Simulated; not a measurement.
TePb:
```
CELL_PARAMETERS angstrom
      7.85254     0.00000     0.00000
      0.00000     4.47047     0.00000
      0.00000     0.00000     7.73604
ATOMIC_POSITIONS crystal
  Te 0.24992 0.75000 0.08347
  Te 0.75008 0.25000 0.91653
  Te 0.25008 0.25000 0.58347
  Te 0.74992 0.75000 0.41653
  Pb 0.00008 0.75000 0.74994
  Pb 0.99992 0.25000 0.25006
  Pb 0.49992 0.25000 0.24994
  Pb 0.50008 0.75000 0.75006
```

Relaxed with PBEsol. Special points in fractions of this cell's reciprocal vectors: Γ (0.000, 0.000, 0.000); X (0.500, 0.000, 0.000); S (0.500, 0.500, 0.000); Y (0.000, 0.500, 0.000); Z (0.000, 0.000, 0.500); U (0.500, 0.000, 0.500); R (0.500, 0.500, 0.500); T (0.000, 0.500, 0.500).

Question: List the band energies nearest the Fermi level at these points for PBEsol with spin–orbit coupling (plane waves, PAW).

Answer: In eV from the Fermi level; about four levels below and three above (degenerate sets whole), none deeper than 8.9 eV; points with the same levels are listed once.

```tsv
k	below	above
Γ	-0.21 -0.21 -0.04 -0.04	0.30 0.30 0.96 0.96
X	-1.00 -1.00 -1.00 -1.00	1.15 1.15 1.15 1.15
S	-1.22 -1.22 -1.22 -1.22 -1.22 -1.22 -1.22 -1.22	0.25 0.25 0.25 0.25
Y	-0.15 -0.15 -0.15 -0.15	1.33 1.33 1.33 1.33
Z	-0.85 -0.85 -0.85 -0.85	0.52 0.52 0.52 0.52
U	-1.20 -1.20 -1.20 -1.20 -1.19 -1.19 -1.19 -1.19	1.66 1.66 1.66 1.66 1.66 1.66 1.66 1.66
R	-2.13 -2.13 -2.13 -2.13 -2.13 -2.13 -2.13 -2.13	1.74 1.74 1.74 1.74 1.74 1.74 1.74 1.74
T	-0.03 -0.03 -0.03 -0.03	0.97 0.97 0.97 0.97
```

Space group P6_3/mmc (NiAs type). The workflow started from a Materials Project entry (that database holds measured and hypothetical structures alike); the Crystallography Open Database copy checked does not list it. It is not the phase usual at ambient conditions (space group No. 225). Symmetry was held in the PBEsol relaxation; its stability against distortions is not shown here. Point labels and valley counts follow the cell and symmetry of the run, lower than the named group. The Fermi level of a semimetal is unsure by some 0.05 eV on such meshes.

Potentials: the later of the program's two PAW sets.
